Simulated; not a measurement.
LaAsO4:
Space group P2₁/c (No. 14); a = 6.838 Å, b = 7.298 Å, c = 8.503 Å, α = γ = 90.00°, β = 126.07°

```
atom  site  symmetry       x       y       z
----  ----  --------  ------  ------  ------
La      4e         1  0.1883  0.6530  0.2840
As      4e         1  0.3077  0.1616  0.1960
O       4e         1  0.3461  0.1050  0.0202
O       4e         1  0.1062  0.3403  0.1090
O       4e         1  0.6002  0.2118  0.3813
O       4e         1  0.1735  0.9970  0.2458
```

Relaxed with plane-wave PAW PBE. Indices refer to the conventional cell of P2_1/c, a = 6.8378 Å, b = 7.2981 Å, c = 8.5032 Å, α = 90.00°, β = 126.07°, γ = 90.00°.

### Question
Simulate the powder diffraction pattern (Ag Kα, λ = 0.560885 Å; lines above 1 %) up to 2θ = 30°.

### Answer
Simulated powder pattern, Ag Kα, λ = 0.560885 Å (kinematic, ideal powder, no thermal factors, no anomalous dispersion; the 30 strongest lines at most, above 1 %, up to 2θ = 30°):

```tsv
2θ (°)	d (Å)	I/Imax (%)	hkl
6.43	5.004	9.5	(011)
8.82	3.649	13	(020)
9.36	3.437	54	(002)
9.98	3.223	100	(021)
10.35	3.109	20	(012)
10.62	3.030	24	(-2 1 1)
10.69	3.010	67	(-2 1 2)
11.65	2.763	25	(200)
12.46	2.584	17	(210)
12.65	2.546	13	(-2 1 3)
14.17	2.274	8.3	(-3 0 2)
15.81	2.039	35	(-2 1 4)
16.41	1.965	31	(-2 3 1)
16.62	1.940	15	(023)
17.35	1.859	27	(221)
17.80	1.812	28	(-2 3 3)
18.30	1.763	12	(041)
18.81	1.716	12	(202)
19.31	1.673	10.0	(014)
19.36	1.668	7.8	(033)
19.89	1.624	10	(-4 1 2)
20.05	1.611	8.7	(042)+(-4 1 4)
23.06	1.403	12	(-4 2 5)
23.14	1.399	9.4	(-4 3 3)
23.32	1.388	9.9	(-2 3 5)
23.84	1.358	9.9	(410)
24.25	1.335	9.3	(-2 5 2)
24.72	1.310	8.4	(223)
24.88	1.302	12	(-4 3 1)
27.10	1.197	7.9	(035)
```

The workflow started from a Materials Project entry (that database holds measured and hypothetical structures alike); the Crystallography Open Database copy checked does not list it. Whether it is the stable phase at ambient conditions was not checked. The PBE relaxation kept the symmetry of its start; whether a distortion lowers the energy is not shown. Scalar-relativistic: spin–orbit coupling is off unless named, which matters more the heavier the elements.

Potentials: the earlier of the program's two PAW sets.
